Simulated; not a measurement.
MnS:
```xyz
4
Lattice="1.7858 1.0310 5.7642 -1.7858 1.0310 5.7642 0.0000 -2.0620 5.7642" Properties=species:S:1:pos:R:3 pbc="T T T"
Mn     0.0000     0.0000     0.0000
S      0.0000     0.0000    12.9695
Mn     0.0000     0.0000     8.6463
S      0.0000     0.0000     4.3232
```
Starting moments (μB, in the order of the atoms Mn S Mn S): 4.2 0.0 -4.2 0.0.

Relaxed with PBEsol.

Q: Which orbitals make up the states near the band edges in DFT-PBEsol with PAW potentials?

A: Top 1 eV of the valence band: Mn 3d 58 %, S 3p 35 %. Bottom 1 eV of the conduction band: Mn 3d 86 %, outside the projected shells 6 %. Projections are on Löwdin-orthogonalised atomic valence shells; empty p or d shells of many metals are not among them.

Q: Tabulate the density of states.

A: States/eV per cell of 4 atoms, in 0.25 eV bins, energy from the valence-band maximum.

| E (eV) | total | Mn 3d | S 3p | Mn 4s |
|---|---|---|---|---|
| -7.88 | 0.00 | 0.00 | 0.00 | 0.00 |
| -7.63 | 0.00 | 0.00 | 0.00 | 0.00 |
| -7.38 | 0.00 | 0.00 | 0.00 | 0.00 |
| -7.13 | 0.40 | 0.05 | 0.27 | 0.08 |
| -6.88 | 0.90 | 0.11 | 0.61 | 0.16 |
| -6.63 | 1.40 | 0.18 | 0.96 | 0.22 |
| -6.38 | 2.38 | 0.33 | 1.64 | 0.34 |
| -6.13 | 4.81 | 0.58 | 3.65 | 0.43 |
| -5.88 | 2.58 | 0.36 | 1.93 | 0.19 |
| -5.63 | 1.19 | 0.22 | 0.82 | 0.09 |
| -5.38 | 1.81 | 0.38 | 1.29 | 0.07 |
| -5.13 | 2.67 | 0.68 | 1.84 | 0.06 |
| -4.88 | 3.06 | 0.99 | 1.92 | 0.05 |
| -4.63 | 4.58 | 1.82 | 2.61 | 0.06 |
| -4.38 | 8.40 | 3.81 | 4.41 | 0.06 |
| -4.13 | 3.36 | 1.26 | 1.98 | 0.04 |
| -3.88 | 3.07 | 1.03 | 1.93 | 0.03 |
| -3.63 | 3.41 | 1.12 | 2.20 | 0.02 |
| -3.38 | 2.32 | 0.93 | 1.34 | 0.01 |
| -3.13 | 1.30 | 0.78 | 0.49 | 0.01 |
| -2.88 | 2.63 | 2.13 | 0.42 | 0.02 |
| -2.63 | 5.13 | 4.40 | 0.60 | 0.05 |
| -2.38 | 6.80 | 5.92 | 0.78 | 0.05 |
| -2.13 | 6.83 | 5.40 | 1.25 | 0.11 |
| -1.88 | 2.31 | 1.40 | 0.85 | 0.02 |
| -1.63 | 0.69 | 0.34 | 0.33 | 0.01 |
| -1.38 | 1.66 | 1.06 | 0.42 | 0.09 |
| -1.13 | 4.46 | 2.78 | 1.35 | 0.12 |
| -0.88 | 3.38 | 1.93 | 1.22 | 0.05 |
| -0.63 | 5.17 | 3.08 | 1.71 | 0.06 |
| -0.38 | 1.24 | 0.64 | 0.51 | 0.02 |
| -0.13 | 0.05 | 0.02 | 0.03 | 0.00 |
| 0.12 | 0.00 | 0.00 | 0.00 | 0.00 |
| 0.37 | 0.36 | 0.30 | 0.02 | 0.01 |
| 0.62 | 3.07 | 2.60 | 0.15 | 0.07 |
| 0.87 | 4.34 | 3.76 | 0.16 | 0.13 |
| 1.12 | 4.82 | 4.12 | 0.23 | 0.18 |
| 1.37 | 5.61 | 4.90 | 0.26 | 0.18 |
| 1.62 | 8.21 | 7.35 | 0.40 | 0.18 |
| 1.87 | 3.22 | 2.37 | 0.44 | 0.16 |
| 2.12 | 3.11 | 2.02 | 0.51 | 0.30 |
| 2.37 | 4.23 | 2.92 | 0.76 | 0.16 |
| 2.62 | 2.51 | 1.56 | 0.59 | 0.15 |
| 2.87 | 0.95 | 0.54 | 0.22 | 0.10 |
| 3.12 | 0.60 | 0.20 | 0.09 | 0.20 |
| 3.37 | 0.54 | 0.08 | 0.06 | 0.25 |
| 3.62 | 0.72 | 0.08 | 0.08 | 0.30 |
| 3.87 | 1.01 | 0.09 | 0.12 | 0.37 |
| 4.12 | 1.27 | 0.10 | 0.14 | 0.40 |
| 4.37 | 1.75 | 0.12 | 0.17 | 0.45 |
| 4.62 | 2.28 | 0.14 | 0.21 | 0.53 |
| 4.87 | 2.26 | 0.13 | 0.23 | 0.55 |
| 5.12 | 2.09 | 0.12 | 0.23 | 0.53 |

Space group R-3m (nearly rock salt). The cell lies within 0.08 Å of space group Fm-3m (rock salt), so the lower symmetry may be a remainder of the relaxation or due to the spin order. The cell was relaxed with PBEsol under the symmetry of its start, as lowered by the spin order; of distortions, only those at the zone centre were tested. Spin order of the final state: antiferromagnetic, chosen from 3 collinear starts compared on coarse meshes (ties went to the first, and starts can fall back to one state), not a proven ground state. No Hubbard U is applied.

Potentials: the later of the program's two PAW sets.
